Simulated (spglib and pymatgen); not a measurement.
Space group Fm-3m (No. 225); a = b = c = 6.1690 Å, α = β = γ = 90.00°

```json
[
 {"atom": "Ag", "site": "4a", "symmetry": "m-3m", "x": "0.0000", "y": "0.0000", "z": "0.0000"},
 {"atom": "I", "site": "4b", "symmetry": "m-3m", "x": "0.5000", "y": "0.5000", "z": "0.5000"}
]
```

### Question
List all atoms of the conventional cell.

### Answer
8 atoms, in fractional coordinates:

```json
[
 {"atom": "Ag", "x": "0.0000", "y": "0.0000", "z": "0.0000"},
 {"atom": "Ag", "x": "0.0000", "y": "0.5000", "z": "0.5000"},
 {"atom": "Ag", "x": "0.5000", "y": "0.0000", "z": "0.5000"},
 {"atom": "Ag", "x": "0.5000", "y": "0.5000", "z": "0.0000"},
 {"atom": "I", "x": "0.0000", "y": "0.0000", "z": "0.5000"},
 {"atom": "I", "x": "0.0000", "y": "0.5000", "z": "0.0000"},
 {"atom": "I", "x": "0.5000", "y": "0.0000", "z": "0.0000"},
 {"atom": "I", "x": "0.5000", "y": "0.5000", "z": "0.5000"}
]
```

Coordinates from mp-22919 of the Materials Project (computed, not measured). Analysis: spglib and pymatgen, 0.01 Å.
